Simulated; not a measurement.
Is this TeAs2 stable against decomposition?

Level of theory: DFT PBE, scalar-relativistic, plane waves, PAW. All cells share a 420 eV cutoff and Γ-centred k meshes spaced at most about 0.3 Å⁻¹ (about 0.25 or finer for metals, 2π included). No spin polarisation.

The zero of energy is the elements' standard structures at the same level; no fitted shifts are applied.

Temperature and zero-point effects are left out. Weakly bound directions are ill-defined at this level, which has no dispersion term (Te3As2 C2/m). Spin–orbit coupling, which can matter for Te, is left out. The reference forms of As and Te are held partly by dispersion forces, which this level lacks.

The competitors are the elements and 2 reference phases of this chemical system (from databases or known types: Te3As2, TeAs2), relaxed at the same level; other known phases may be missing.

The candidate was reached from: random cell.

Space group Cmcm (No. 63). a = 5.508 Å, b = 7.799 Å, c = 7.805 Å, α = 90.00°, β = 90.00°, γ = 90.00°
```tsv
atom	site	symmetry	x	y	z
Te	4b	2/m..	0.5000	0.0000	0.0000
As	8g	..m	0.7166	0.2533	0.2500
```

The lowest competing mixture at this composition:

```csv
phase,space group,source,share of atoms,ΔE_f (eV/atom)
As,-,element,0.4444,-0.0005
Te3As2,C2/m (No. 12),COD,0.5556,-0.016
```

The lowest database cell of As (-0.0005) lies slightly below the reference, hence the non-zero entry.

Task: What are the hull's energy here, the candidate's formation energy and its margin?

Result: The hull lies at -0.009 eV/atom, the weighted sum of the last column. The candidate has 0.345 eV/atom, which is 0.35 eV/atom above it. The candidate matches no cell in the subsets of the Crystallography Open Database and the Materials Project at hand. The margin is far too high for a likely synthesis. It holds As–As pairs (shortest 2.39 Å).
